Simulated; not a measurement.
Data:

GaIr:
```
CELL_PARAMETERS angstrom
      3.01537     0.00000     0.00000
      0.00000     3.01537     0.00000
      0.00000     0.00000     3.14182
ATOMIC_POSITIONS crystal
  Ga 0.50000 0.50000 0.50000
  Ir 0.00000 0.00000 0.00000
```

This is the PBE-relaxed structure.

Problem. All from DFT-PBE with PAW potentials, unless another level is named. Predict the formation energy from the elements (no fitted shifts).

Solution. -362 meV/atom.

Problem. What about the density of states at the Fermi level?

Solution. 0.46 states/eV per atom (mean over ±0.08 eV).

Problem. What about the gap with spin–orbit coupling?

Solution. none (metallic).

Space group P4/mmm (nearly CsCl type). A made-up cell: these elements were put on the sites of a structure type; the Crystallography Open Database files this formula in space group No. 221, but the cells were not matched. Whether it is the stable phase at ambient conditions was not checked. The cell is a tetragonal distortion of the CsCl type (space group Pm-3m), stretched along c. Its stress is nearly zero, so the distortion is not a remainder of an unfinished relaxation. The PBE relaxation kept the symmetry of its start; whether a distortion lowers the energy is not shown. No spin polarisation was allowed. The references are the lowest solids computed at this level, not always the standard phases. Scalar-relativistic: spin–orbit coupling is off unless named, which matters more the heavier the elements.

Potentials: the earlier of the program's two PAW sets.
